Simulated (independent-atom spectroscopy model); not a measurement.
SrI₂: photoelectron survey

Material: SrI₂, density 4.46 g/cm³ (from a cell in the Crystallography Open Database). Simulated survey. Each area is atoms × Dirac-Hartree-Slater cross section × dipole angular factor (unpolarised light) × TPP-2M mean free path, with flat transmission and tabulated elemental binding energies, so there are no chemical shifts. The TPP-2M gap parameter is set to 0, which shortens the paths if the solid is an insulator. Listed are full shells bound by more than 14 eV, with kinetic energy above 150 eV and area above 1 % of the strongest (a doublet is listed only if both partners pass the cuts on binding and kinetic energy, and then whole if its stronger partner passes 1 %); Auger lines and the 2s levels of N, O and F are left out, and shallow levels are bands in real solids.

Conditions: photon energy 1253.6 eV, 54.7° between source and analyser.

Peaks as binding energy (eV) (assignment, relative intensity): 20.1 (Sr 4p3/2, 1.9), 21.6 (Sr 4p1/2, 1.0), 38.9 (Sr 4s, 1.0), 48.9 (I 4d5/2, 19.5), 50.6 (I 4d3/2, 13.5), 123.0 (I 4p, 22.5), 134.2 (Sr 3d5/2, 12.6), 136.0 (Sr 3d3/2, 8.6), 186.0 (I 4s, 6.1), 270.0 (Sr 3p3/2, 14.0), 280.3 (Sr 3p1/2, 7.1), 358.7 (Sr 3s, 5.3), 619.3 (I 3d5/2, 100.0), 630.8 (I 3d3/2, 67.9), 875.0 (I 3p3/2, 31.3), 931.0 (I 3p1/2, 12.9), 1072.0 (I 3s, 6.5).

Question: How do the shares of the listed intensity compare with the atomic fractions?

Answer: I: 84.4 % of the intensity, 66.7 % of the atoms; Sr: 15.6 % of the intensity, 33.3 % of the atoms. Subshell cross sections and mean free paths differ from peak to peak.
